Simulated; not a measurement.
Clusters are cut from relaxed bulk GaP (P6_3mc, not its usual structure, 20.10 Å³/atom, gap on the mesh 1.29 eV) and relaxed in a periodic box with vacuum; the excess energy counts from that bulk. Caps count from half an H2 molecule.

These are results of DFT PBEsol, scalar-relativistic, plane waves, PAW, not measurements.

Cutoff 420 eV, Gaussian smearing of 0.05 eV, energies at zero smearing, symmetry of each start kept, no spin polarisation.

| start | atoms | k mesh | excess energy (eV per host atom) | gap on the mesh (eV) | highest filled level or Fermi level under vacuum (eV) |
| --- | --- | --- | --- | --- | --- |
| GaPH6, sphere cut | 8 | 1×1×1 | 0.791 | 5.50 | 6.68 |
| Ga2P2H10, sphere cut | 14 | 1×1×1 | 0.645 | 4.81 | 6.40 |

Each run keeps its start's symmetry and one magnetic start, so lower states can exist.

Cost: 2 runs of about 8.1 core-minutes in all, on AMD EPYC 7R43 (Zen 3) (shared hosts).